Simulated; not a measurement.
A run. Input:

Input:
```yaml
crystal:
  lattice:
    - [4.5832119886, 0.0, 0.0]
    - [-2.2916059943, 3.9691780131, 0.0]
    - [0.0, 0.0, 7.514938597]
  atoms:
    - { symbol: Cd, position: [0.3333333333, 0.6666666667, 0.0002753752] }
    - { symbol: Cd, position: [0.6666666667, 0.3333333333, 0.5002753752] }
    - { symbol: Te, position: [0.3333333333, 0.6666666667, 0.3747246248] }
    - { symbol: Te, position: [0.6666666667, 0.3333333333, 0.8747246248] }
kpoints:
  mp_grid: { grid: [7, 7, 4] }
  band_path:
    path:
      - [[0.0, 0.0, 0.0], [0.5, 0.0, 0.0], [0.3333333333, 0.3333333333, 0.0], [0.0, 0.0, 0.0], [0.0, 0.0, 0.5], [0.5, 0.0, 0.5], [0.3333333333, 0.3333333333, 0.5], [0.0, 0.0, 0.5]]  # Γ-M-K-Γ-A-L-H-A
      - [[0.5, 0.0, 0.5], [0.5, 0.0, 0.0]]  # L-M
      - [[0.3333333333, 0.3333333333, 0.5], [0.3333333333, 0.3333333333, 0.0]]  # H-K
      - [VBM, CBM]
    npoints: 12
basis: { xc_grid: 2 }
hamiltonian:
  xc: pbesol
  pseudopotentials: { kind: paw }
scf:
  n_extra_bands: 8
  convergence: { dr2_threshold: 0.0000000001 }
  occupations: { method: fixed }
checkpoint: { write: static.run }
output:
  forces: true
  stress: true
  eigenvalues: true
  cutoff_correction: 700 eV
  dos:
    e_range: [-15.0, 12.0]
    de: 0.05
    nscf_kmesh: { grid: [11, 11, 6] }
    projected: { site_lists: { cell: [Cd, Te] } }
```

Output (shortened):

```
Pseudopotential: Cd, paw, valence charge 20
Pseudopotential: Te, paw, valence charge 16
Functional definition: PBEsol
Crystal: 4 atoms, lattice volume = 136.709 Å³
Basis set: ecut = 420 eV, 2707 PW (Γ), exchange–correlation on 64×64×108 points (8 copies of the dense FFT grid, shifted against one another)
Bands: 44, of which v1, the nominal top of the filled ones, is band 36 counted from 1 (35 counted from 0)
Symmetry: 12 space group operations
Space group: P63mc (ITA 186), of the structure as read, at distance tolerance 5.2e-5 Å
k-points: 24 of 196 (time reversal used)
SCF iter   1: F=—  HF=-30172.679493 eV  |F-HF|=—  |Δ(HF+E_count)|=         —  Δρ=3.73e-3  dr2=2.46e-2  ethr=1.77e-3  ⟨swp⟩=4.9  Hψ=3343  notcnv=0  defer=144
preconditioner: auto → Resta (q_TF=auto, 2.452 Å⁻¹)
SCF iter   2: F=—  HF=-30172.672669 eV  |F-HF|=—  |Δ(HF+E_count)|=   6.82e-3  Δρ=1.55e-3  dr2=5.75e-3  ethr=3.42e-5  ⟨swp⟩=2.1  Hψ=1723  notcnv=0  defer=144
SCF iter   3: F=—  HF=-30172.671811 eV  |F-HF|=—  |Δ(HF+E_count)|=   8.59e-4  Δρ=3.75e-4  dr2=3.49e-4  ethr=7.99e-6  ⟨swp⟩=2.8  Hψ=1506  notcnv=0  defer=144
SCF iter   4: F=—  HF=-30172.671972 eV  |F-HF|=—  |Δ(HF+E_count)|=   1.62e-4  Δρ=1.71e-4  dr2=6.87e-5  ethr=4.85e-7  ⟨swp⟩=2.0  Hψ=1693  notcnv=0  defer=144
SCF iter   5: F=—  HF=-30172.672044 eV  |F-HF|=—  |Δ(HF+E_count)|=   7.16e-5  Δρ=6.29e-5  dr2=9.97e-6  ethr=9.54e-8  ⟨swp⟩=2.0  Hψ=1428  notcnv=0  defer=122
SCF iter   6: F=—  HF=-30172.672058 eV  |F-HF|=—  |Δ(HF+E_count)|=   1.44e-5  Δρ=2.14e-5  dr2=7.03e-7  ethr=1.39e-8  ⟨swp⟩=2.0  Hψ=1427  notcnv=0  defer=91
SCF iter   7: F=—  HF=-30172.672060 eV  |F-HF|=—  |Δ(HF+E_count)|=   2.14e-6  Δρ=6.44e-6  dr2=5.84e-8  ethr=9.77e-10  ⟨swp⟩=2.0  Hψ=1667  notcnv=0  defer=74
SCF iter   8: F=—  HF=-30172.672060 eV  |F-HF|=—  |Δ(HF+E_count)|=   8.02e-8  Δρ=1.30e-6  dr2=3.35e-9  ethr=8.11e-11  ⟨swp⟩=2.0  Hψ=1427  notcnv=0  defer=74
SCF iter  10: F=-30172.672060 eV  HF=-30172.672060 eV  |F-HF|=7.28e-12  |Δ(HF+E_count)|=  1.82e-11  Δρ=1.17e-7  dr2=1.71e-11  ethr=1.00e-12  ⟨swp⟩=12.9  Hψ=5380  notcnv=0
SCF 1 converged in 10 iterations: F = -30172.672060 eV  dr2 = 1.71e-11
NSCF: frozen V_eff on 28 k-points
NSCF: frozen V_eff on 28 k-points
NSCF: frozen V_eff on 9 k-points
NSCF: frozen V_eff on 3 k-points
NSCF: frozen V_eff on 3 k-points
NSCF: frozen V_eff on 3 k-points
NSCF: frozen V_eff on 3 k-points
NSCF: frozen V_eff on 3 k-points
NSCF: frozen V_eff on 3 k-points
NSCF: frozen V_eff on 124 k-points
NSCF: frozen V_eff on 64 k-points
SCF converged after 10 iterations
Free energy (F): -30172.672060 eV
Harris-Foulkes:  -30172.672060 eV  (|F-HF|=7.28e-12)
Internal energy: -30172.672060 eV  (E = F + TS)
E sigma→0 (E₀):  -30172.672060 eV
Estimated correction to a cutoff of 700 eV: -0.005559 eV
Fermi energy:    7.278023 eV
--- Per-component energies (eV) ---
  E_band       = -1590.680240
  E_kinetic    = 1371.484178
  E_local      = -10886.250683  (includes V_loc(G=0)·N_el)
  E_nonlocal   = -542.364903
  E_hartree    = 5478.682125
  E_xc         = -597.167763
  E_vxc        = -649.830154  (∫ρ·V_xc dr)
  E_paw        = -17197.880224  (= ΣΔE_a)
  E_vpaw       = -1841.082419  (= ΣTr[D̂ρ^β])
  E_aug_tail   = -0.000305  (compensation charges beyond the density's cutoff)
  E_ewald      = -7800.608036
  E_core_change = 1.433550  (= ΣΔE_core)
  E_smearing   =  0.000000  (= −TS)
  E_closure    = 0.000000  (closes the sum)
  Σ components = -30172.672060   (vs F -30172.672060, Δ=0.00e0)
  [band-id]    e_kinetic+e_local+e_nonlocal+2·e_hartree+e_vxc+e_vpaw+e_augmentation_tail = -1590.680035   (vs E_band -1590.680240, Δ=2.05e-4)
--- Forces (eV/Å), atoms counted from 1 ---
  atom   1  Cd     0.00000000     0.00000000    -0.00000849
  atom   2  Cd     0.00000000     0.00000000    -0.00000849
  atom   3  Te     0.00000000     0.00000000     0.00000956
  atom   4  Te     0.00000000     0.00000000     0.00000956
  max |Σ_I F_I| component: 2.13e-6 eV/Å
--- Stress (GPa, compression-positive) ---
       -0.000004       0.000000       0.000000
        0.000000      -0.000004       0.000000
        0.000000       0.000000       0.000119
  P = ⅓ Tr σ = 0.0000 GPa (0.000 kbar)
--- Band table (eV; the first three rows and the last of 24) ---
  k-point 0: bands = ["-94.7168", "-94.7168", "-55.8098", "-55.8098", "-55.8098", "-55.8098", "-55.8096", "-55.8095", "-28.7100", "-28.7099", "-28.7079", "-28.7079", "-28.7079", "-28.7079", "-28.7002", "-28.7002", "-28.6999", "-28.6999", "-3.9332", "-3.5287", …
  k-point 1: bands = ["-94.7168", "-94.7168", "-55.8098", "-55.8098", "-55.8098", "-55.8098", "-55.8096", "-55.8095", "-28.7099", "-28.7099", "-28.7079", "-28.7079", "-28.7079", "-28.7079", "-28.7002", "-28.7002", "-28.6999", "-28.6999", "-3.8727", "-3.5854", …
  k-point 2: bands = ["-94.7168", "-94.7168", "-55.8098", "-55.8098", "-55.8098", "-55.8098", "-55.8096", "-55.8096", "-28.7099", "-28.7099", "-28.7079", "-28.7079", "-28.7079", "-28.7079", "-28.7001", "-28.7001", "-28.7001", "-28.7001", "-3.7272", "-3.7272", …
  k-point 23: bands = ["-94.7168", "-94.7168", "-55.8099", "-55.8099", "-55.8098", "-55.8098", "-55.8095", "-55.8095", "-28.7096", "-28.7096", "-28.7080", "-28.7080", "-28.7078", "-28.7078", "-28.7000", "-28.7000", "-28.6999", "-28.6999", "-3.4402", …
```

Cost: roughly 90 core-seconds on shared cores.

Space group P6_3mc (wurtzite). The first step of the workflow began from a Materials Project structure, measured or hypothetical; the Crystallography Open Database copy checked does not list it. It is not the phase usual at ambient conditions (space group No. 216). The PBEsol relaxation kept the symmetry of its start; its stability against distortions is not shown here. Spin–orbit coupling is left out wherever it is not named.

Potentials: the later of the program's two PAW sets.

The program is a plane-wave DFT code.
